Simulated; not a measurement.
Input file for the program:

Input:
```yaml
crystal:
  lattice:
    - [3.0880745101, 0.0, 0.0]
    - [-1.544037255, 2.7013646207, 0.0]
    - [0.0, 0.0, 39.0]
  periodic: [true, true, false]
  atoms:
    - { symbol: Cl, position: [0.0, 0.0, 0.4214912042] }
    - { symbol: W, position: [0.6666666667, 0.3333333333, 0.4702207193] }
    - { symbol: C, position: [0.0, 0.0, 0.5] }
    - { symbol: W, position: [0.3333333333, 0.6666666667, 0.5297792807] }
    - { symbol: Cl, position: [0.0, 0.0, 0.5785087958] }
kpoints:
  mp_grid: { grid: [24, 24, 1] }
basis: { xc_grid: 2 }
hamiltonian:
  xc: pbe
  pseudopotentials: { kind: paw }
scf:
  occupations: { method: gaussian, width: 0.05 }
relax:
  f_tol: 0.005
  max_steps: 150
output:
  eigenvalues: true
  stress: true
  write_potential: true
  volumetric_format: []
```

Output (shortened):

```
WARN output.stress: scf.convergence.dr2_threshold = 2.5e-8 eV (the default of a walk held to its f_tol) is looser than the 5e-10 eV advised for a printed …
Pseudopotential: Cl, paw, valence charge 7
Pseudopotential: W, paw, valence charge 14
Pseudopotential: C, paw, valence charge 4
Functional definition: PBE
Crystal: 5 atoms, lattice volume = 325.339 Å³
Basis set: ecut = 420 eV, 6331 PW (Γ), exchange–correlation on 48×48×540 points (8 copies of the dense FFT grid, shifted against one another)
Bands: 28, of which v1, the nominal top of the filled ones, is band 23 counted from 1 (22 counted from 0)
Symmetry: 4 space group operations
Space group: C2/m (ITA 12), of the structure as read, at distance tolerance 6.9e-5 Å
k-points: 157 of 576
SCF iter   1: F=—  HF=-23180.163373 eV  |F-HF|=—  |Δ(HF+E_count)|=         —  Δρ=4.37e-3  dr2=2.99e-1  ethr=1.77e-3  ⟨swp⟩=14.0  Hψ=34612  notcnv=0
preconditioner: auto → LDOS
SCF iter   2: F=—  HF=-23180.132552 eV  |F-HF|=—  |Δ(HF+E_count)|=   3.08e-2  Δρ=2.11e-3  dr2=2.27e-2  ethr=6.49e-4  ⟨swp⟩=3.3  Hψ=9186  notcnv=0  defer=138
SCF iter   3: F=—  HF=-23180.127397 eV  |F-HF|=—  |Δ(HF+E_count)|=   5.16e-3  Δρ=9.12e-4  dr2=7.65e-3  ethr=4.94e-5  ⟨swp⟩=3.7  Hψ=11557  notcnv=0  defer=138
SCF iter   4: F=—  HF=-23180.125914 eV  |F-HF|=—  |Δ(HF+E_count)|=   1.48e-3  Δρ=2.14e-4  dr2=3.86e-4  ethr=1.66e-5  ⟨swp⟩=3.1  Hψ=8177  notcnv=0  defer=138
SCF iter   5: F=—  HF=-23180.125850 eV  |F-HF|=—  |Δ(HF+E_count)|=   6.35e-5  Δρ=5.67e-5  dr2=1.82e-5  ethr=8.39e-7  ⟨swp⟩=3.3  Hψ=9677  notcnv=0  defer=138
SCF iter   6: F=—  HF=-23180.125852 eV  |F-HF|=—  |Δ(HF+E_count)|=   1.18e-6  Δρ=1.62e-5  dr2=8.64e-7  ethr=3.95e-8  ⟨swp⟩=3.5  Hψ=9399  notcnv=0  defer=138
iter 7 did not close the SCF: its close was put off until two iterations running show no level that it waits for move by more than its bar …
SCF iter   7: F=-23180.125853 eV  HF=-23180.125853 eV  |F-HF|=4.82e-8  |Δ(HF+E_count)|=   1.48e-6  Δρ=5.35e-6  dr2=9.92e-8  ethr=1.36e-9  ⟨swp⟩=28.5  Hψ=63580  notcnv=0
iter 8 did not close the SCF: its close was put off until two iterations running show no level that it waits for move by more than its bar …
SCF iter   8: F=-23180.125853 eV  HF=-23180.125853 eV  |F-HF|=1.89e-8  |Δ(HF+E_count)|=   8.24e-8  Δρ=1.21e-6  dr2=3.70e-9  ethr=2.16e-10  ⟨swp⟩=13.3  Hψ=46535  notcnv=0
SCF iter   9: F=-23180.125853 eV  HF=-23180.125853 eV  |F-HF|=4.68e-9  |Δ(HF+E_count)|=   1.55e-8  Δρ=3.09e-7  dr2=3.05e-10  ethr=8.05e-12  ⟨swp⟩=12.4  Hψ=42767  notcnv=0
SCF 1 converged in 9 iterations: F = -23180.125853 eV  dr2 = 3.05e-10
relax step   1: F+E_penalty+E_count = -23180.12585320 eV  Δ(F+E_penalty+E_count) = +0.000e0 eV  max|allowed force component| = 1.452e-1 eV/Å  Δτ_max = 0.0000 Å  (9 SCF iters, dr2 threshold 6.25e-7 eV, accepted)
Crystal: 5 atoms, lattice volume = 325.339 Å³
iter 1 solved again at ethr=7.40e-6 eV; its pass at ethr=3.10e-3 eV (dr2=3.40e-3 eV) is discarded
SCF iter   1: F=—  HF=-23180.127491 eV  |F-HF|=—  |Δ(HF+E_count)|=         —  Δρ=8.35e-4  dr2=3.29e-3  ethr=7.40e-6  ⟨swp⟩=3.2  Hψ=17258  notcnv=0  defer=138
preconditioner: auto → LDOS
SCF iter   2: F=—  HF=-23180.126958 eV  |F-HF|=—  |Δ(HF+E_count)|=   5.32e-4  Δρ=3.95e-4  dr2=6.25e-4  ethr=7.16e-6  ⟨swp⟩=3.4  Hψ=9289  notcnv=0  defer=138
SCF iter   3: F=—  HF=-23180.126829 eV  |F-HF|=—  |Δ(HF+E_count)|=   1.29e-4  Δρ=7.59e-5  dr2=4.46e-5  ethr=1.36e-6  ⟨swp⟩=3.3  Hψ=9610  notcnv=0  defer=138
SCF iter   4: F=—  HF=-23180.126827 eV  |F-HF|=—  |Δ(HF+E_count)|=   1.97e-6  Δρ=1.85e-5  dr2=2.00e-6  ethr=9.69e-8  ⟨swp⟩=3.4  Hψ=9738  notcnv=0  defer=138
SCF iter   5: F=-23180.126828 eV  HF=-23180.126828 eV  |F-HF|=8.03e-8  |Δ(HF+E_count)|=   5.02e-7  Δρ=4.44e-6  dr2=7.75e-8  ethr=2.87e-9  ⟨swp⟩=26.9  Hψ=61739  notcnv=0
SCF 2 converged in 5 iterations: F = -23180.126828 eV  dr2 = 7.75e-8
relax step   2: F+E_penalty+E_count = -23180.12682778 eV  Δ(F+E_penalty+E_count) = -9.746e-4 eV  max|allowed force component| = 6.204e-2 eV/Å  Δτ_max = 0.0182 Å  (5 SCF iters, dr2 threshold 1.32e-6 eV, accepted)
Crystal: 5 atoms, lattice volume = 325.339 Å³
SCF iter   1: F=—  HF=-23180.127650 eV  |F-HF|=—  |Δ(HF+E_count)|=         —  Δρ=3.18e-4  dr2=6.63e-4  ethr=1.14e-5  ⟨swp⟩=2.4  Hψ=9844  notcnv=0  defer=138
preconditioner: auto → LDOS
SCF iter   2: F=—  HF=-23180.127519 eV  |F-HF|=—  |Δ(HF+E_count)|=   1.31e-4  Δρ=1.55e-4  dr2=9.45e-5  ethr=1.44e-6  ⟨swp⟩=4.3  Hψ=11327  notcnv=0  defer=138
SCF iter   3: F=—  HF=-23180.127454 eV  |F-HF|=—  |Δ(HF+E_count)|=   6.44e-5  Δρ=3.46e-5  dr2=1.31e-5  ethr=2.05e-7  ⟨swp⟩=3.2  Hψ=8900  notcnv=0  defer=138
SCF iter   4: F=—  HF=-23180.127454 eV  |F-HF|=—  |Δ(HF+E_count)|=   1.58e-7  Δρ=1.10e-5  dr2=1.19e-6  ethr=2.85e-8  ⟨swp⟩=3.4  Hψ=9918  notcnv=0  defer=138
SCF iter   5: F=-23180.127454 eV  HF=-23180.127454 eV  |F-HF|=4.06e-8  |Δ(HF+E_count)|=   6.96e-8  Δρ=4.15e-6  dr2=1.06e-7  ethr=5.23e-10  ⟨swp⟩=25.5  Hψ=60778  notcnv=0
SCF 3 converged in 5 iterations: F = -23180.127454 eV  dr2 = 1.06e-7
  Residual-converged pass: ⟨swp⟩=1.0  Hψ=5027  notcnv=0  max |occ|·‖R‖ = 7.1e-9 eV (tolerance 1.0e-8 eV)  dr2=1.06e-7  dr2_onsite=1.02e-9  max |Δocc| = 3.7e-10
relax step   3: F+E_penalty+E_count = -23180.12745427 eV  Δ(F+E_penalty+E_count) = -6.265e-4 eV  max|allowed force component| = 1.489e-2 eV/Å  Δτ_max = 0.0078 Å  (5 SCF iters, dr2 threshold 2.41e-7 eV, accepted)
Crystal: 5 atoms, lattice volume = 325.339 Å³
SCF iter   1: F=—  HF=-23180.127555 eV  |F-HF|=—  |Δ(HF+E_count)|=         —  Δρ=8.39e-5  dr2=5.54e-5  ethr=1.48e-6  ⟨swp⟩=2.0  Hψ=8800  notcnv=0
preconditioner: auto → LDOS
SCF iter   2: F=—  HF=-23180.127542 eV  |F-HF|=—  |Δ(HF+E_count)|=   1.24e-5  Δρ=4.16e-5  dr2=1.24e-5  ethr=1.20e-7  ⟨swp⟩=4.6  Hψ=11702  notcnv=0
SCF iter   3: F=—  HF=-23180.127487 eV  |F-HF|=—  |Δ(HF+E_count)|=   5.52e-5  Δρ=1.81e-5  dr2=3.29e-6  ethr=2.70e-8  ⟨swp⟩=3.5  Hψ=9458  notcnv=0
SCF iter   4: F=—  HF=-23180.127487 eV  |F-HF|=—  |Δ(HF+E_count)|=   2.80e-7  Δρ=6.43e-6  dr2=3.15e-7  ethr=7.16e-9  ⟨swp⟩=3.0  Hψ=8127  notcnv=0
SCF iter   5: F=-23180.127487 eV  HF=-23180.127487 eV  |F-HF|=1.06e-8  |Δ(HF+E_count)|=   6.08e-8  Δρ=1.21e-6  dr2=1.39e-8  ethr=5.43e-11  ⟨swp⟩=20.3  Hψ=60253  notcnv=0
SCF 4 converged in 5 iterations: F = -23180.127487 eV  dr2 = 1.39e-8
relax step   4: F+E_penalty+E_count = -23180.12748692 eV  Δ(F+E_penalty+E_count) = -3.265e-5 eV  max|allowed force component| = 9.846e-4 eV/Å  Δτ_max = 0.0027 Å  (5 SCF iters, accepted)
WARN: The input density's exchange-correlation potential varies sharply where the density is thin …
the relaxation is at rest under the 4 symmetry operations that the run kept from its start: a minimum is not shown …
SCF converged after 5 iterations
Stability not checked: this state was not tested for a lower state beside it, because too few of the mixer's solves of this state at the end of the SCF gave a …
Free energy (F): -23180.127487 eV
Harris-Foulkes:  -23180.127487 eV  (|F-HF|=1.06e-8)
Internal energy: -23180.124181 eV  (E = F + TS)
E sigma→0 (E₀):  -23180.125834 eV
Entropy (-TS):   -0.003306 eV (-0.661 meV/atom)
Fermi energy:    -4.341903 eV
--- Per-component energies (eV) ---
  E_band       = -1180.915554
  E_kinetic    = 1317.161598
  E_local      = -173385.964622  (includes V_loc(G=0)·N_el)
  E_nonlocal   = 85.579520
  E_hartree    = 85917.775749
  E_xc         = -797.006038
  E_vxc        = -782.522759  (∫ρ·V_xc dr)
  E_paw        = -18542.768187  (= ΣΔE_a)
  E_vpaw       = -250.690644  (= ΣTr[D̂ρ^β])
  E_aug_tail   = 0.000054  (compensation charges beyond the density's cutoff)
  E_ewald      = 82225.097746
  E_smearing   = -0.003306  (= −TS)
  E_closure    = 0.000000  (closes the sum)
  Σ components = -23180.127487   (vs F -23180.127487, Δ=0.00e0)
  [band-id]    e_kinetic+e_local+e_nonlocal+2·e_hartree+e_vxc+e_vpaw+e_augmentation_tail = -1180.885357   (vs E_band -1180.915554, Δ=3.02e-2)
--- Forces (eV/Å), atoms counted from 1 ---
  atom   1  Cl     0.00000000    -0.00064496     0.00054670
  atom   2  W      0.00000000     0.00098456    -0.00084973
  atom   3  C      0.00000000     0.00000000     0.00000000
  atom   4  W      0.00000000    -0.00098456     0.00084973
  atom   5  Cl     0.00000000     0.00064496    -0.00054670
  max |Σ_I F_I| component: 0.0 eV/Å
--- 2D stress c σ (N/m, compression-positive) ---
        2.441556       0.000000       0.000000
        0.000000       0.518452       0.000000
        0.000000       0.000000       0.000000
  P = ½ c Tr σ = 1.4800 N/m
--- Band table (eV; the first three rows and the last of 157) ---
  k-point 0: bands = ["-79.3765", "-79.3394", "-44.0003", "-43.5493", "-43.4438", "-43.4305", "-43.3794", "-43.3669", "-22.3306", "-22.2179", "-18.3489", "-13.4007", "-10.6086", "-10.0919", "-9.9996", "-9.6056", "-8.0534", "-7.9529", "-7.4963", "-7.4228", …
  k-point 1: bands = ["-79.3759", "-79.3391", "-43.9981", "-43.5523", "-43.4488", "-43.4331", "-43.3860", "-43.3676", "-22.3108", "-22.2011", "-18.3273", "-13.3573", "-10.6441", "-10.1149", "-9.9851", "-9.6083", "-8.1234", "-7.9559", "-7.6220", "-7.4608", …
  k-point 2: bands = ["-79.3744", "-79.3384", "-43.9917", "-43.5626", "-43.4621", "-43.4405", "-43.4051", "-43.3700", "-22.2523", "-22.1515", "-18.2641", "-13.2304", "-10.7489", "-10.1777", "-9.9452", "-9.6149", "-8.3269", "-7.9692", "-7.9303", "-7.5602", …
  k-point 156: bands = ["-79.3396", "-79.3273", "-43.8996", "-43.8227", "-43.7368", "-43.5839", "-43.5505", "-43.5116", "-21.0107", "-21.0093", "-17.0810", "-12.0952", "-11.7566", "-11.1092", "-11.1030", "-10.3930", "-10.2090", "-9.6173", "-9.4592", …
--- Relaxed structure (4 steps of the walk, 4 accepted, 0 SCFs on fresh bases) ---
  F+E_penalty+E_count = -23180.12748692 eV   max|allowed force component| = 9.846e-4 eV/Å
  cell:  # Å, volume = 325.3386 Å³
    - [3.0880745101, -2.857865088895313e-11, 0.0]
    - [-1.5440372550249999, 2.7013646207142896, 0.0]
    - [0.0, 0.0, 39.0]
  atoms:
    - { symbol: Cl, position: [-0.0012216328606224577, -0.0024432657212449154, 0.4212663070002808] }
    - { symbol: W, position: [0.6664831498093449, 0.33296629961868957, 0.4700030560341127] }
    - { symbol: C, position: [0.0, 0.0, 0.5] }
    - { symbol: W, position: [0.33351685019065513, 0.6670337003813104, 0.5299969439658874] }
    - { symbol: Cl, position: [0.0012216328606224577, 0.0024432657212449154, 0.5787336929997194] }
```

Cost: about 9 core-minutes (a rough figure) on shared cores.

This run is a variant of the relaxed cell: strain -1 % along x, +0 % along y, atoms relaxed.

The layer was typed in or built on a layer type; whether it exists free-standing was not checked. The strained cell keeps its size and symmetry.

Potentials: the later of the program's two PAW sets.

The program is a plane-wave DFT code.
